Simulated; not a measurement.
C (space group P6/mmm)

```
CELL_PARAMETERS angstrom
      2.44481     0.00000     0.00000
     -1.22241     2.11727     0.00000
      0.00000     0.00000    20.08256
ATOMIC_POSITIONS crystal
  C  0.66667 0.33333 0.00000
  C  0.33333 0.66667 0.00000
```

All values below come from LDA (plane waves to 420 eV, PAW, scalar-relativistic). Harmonic phonons by density-functional perturbation theory on a 16×16×2 k mesh, in cm⁻¹ and rounded to 5; i marks imaginary ones, q is in fractions of the reciprocal vectors of the cell shown, and the three acoustic modes at Γ are left out. The program warned that its band solver left a few bands short of their tolerance. C was relaxed with its symmetry unable to fall. This is graphene: a single flat sheet of carbon, repeated about every 20 Å along c with vacuum between. The structure comes from the Materials Project.

### Question
Predict the phonon wavenumbers at Γ, M = (0.5, 0.0, 0.0), A = (0.0, 0.0, 0.5), L = (0.5, 0.0, 0.5).

### Answer
```
q                                 wavenumbers (cm⁻¹)
-------------------  -------------------------------
Γ                                     900, 1605 (×2)
M = (0.5, 0.0, 0.0)  475, 625, 640, 1350, 1375, 1435
A = (0.0, 0.0, 0.5)        0, 0 (×2), 900, 1605 (×2)
L = (0.5, 0.0, 0.5)  475, 625, 640, 1350, 1375, 1435
```
